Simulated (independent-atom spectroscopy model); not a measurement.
Simulated ion backscattering from a thin film (Rutherford cross sections with L'Ecuyer screening, mean atomic weights, no energy loss or resonances); ideal resolution, and atoms about as light as the ion give no peak. Conditions: 2 MeV ⁴He ions, scattering angle 150°.

**Question.** Which composition gives this spectrum?

| energy (keV) | relative intensity |
| --- | --- |
| 1491 | 72.6 |
| 1638 | 100.0 |

In this model the signal per atom, relative to the largest, is 0.484 for the peak at 1491, 1.00 for the peak at 1638.

A. V₅As
B. V₃As₂
C. VAs
D. V₃As

**Answer.** B. Assignments: 1491 V, 1638 As. Intensity over signal per atom gives V 72.6/0.484 ≈ 150, As 100.0/1.00 ≈ 100, in the ratio 3 : 2.
